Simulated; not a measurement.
The relaxed structure here is a generated cell of Si2Mo: the first start was made by placing the elements on the sites of a structure type, and the end was not matched to a known phase here, so it may be hypothetical. Known forms of Si2Mo include space group No. 139.

One stationary structure of Si2Mo. Computed with PBEsol (plane waves to 420 eV, PAW, scalar-relativistic).

```
CELL_PARAMETERS angstrom
      0.00000     3.79827     5.03013
      2.43389     0.00000     5.03013
      2.43389     3.79827     0.00000
ATOMIC_POSITIONS crystal
  Mo 0.13650 0.13650 0.86350
  Mo 0.86350 0.86350 0.13650
  Si 0.50000 0.50000 0.00000
  Si 0.00000 0.00000 0.50000
  Si 0.75000 0.75000 0.75000
  Si 0.25000 0.25000 0.25000
```

Q: Determine the symmetry and give the standard cell with its independent sites.

A: Space group Fmmm (No. 69); a = 4.8678 Å, b = 7.5965 Å, c = 10.0603 Å, α = β = γ = 90.00°

| atom | site | symmetry | x | y | z |
|---|---|---|---|---|---|
| Mo | 8i | mm2 | 0.0000 | 0.0000 | 0.1365 |
| Si | 8e | ..2/m | 0.2500 | 0.2500 | 0.0000 |
| Si | 8f | 222 | 0.2500 | 0.2500 | 0.2500 |

Q: Give the shortest distances between elements (the closest pairs, up to four, under 3.6 Å).

A: Si–Si 2.43 Å; Mo–Si 2.53 Å; Mo–Mo 2.75 Å.

| Property | Value |
|---|---|
| Volume per atom | 15.50 Å³ |
| Band gap | no gap (metallic) |
| Density of states at the Fermi level | about 0.45 states/eV/atom (0.05 eV Fermi–Dirac broadening, 10×10×10 k-mesh) |

No spin polarisation in the result.

The run could not lose the symmetry of its start: the end is stationary, and may be a saddle point rather than a minimum.
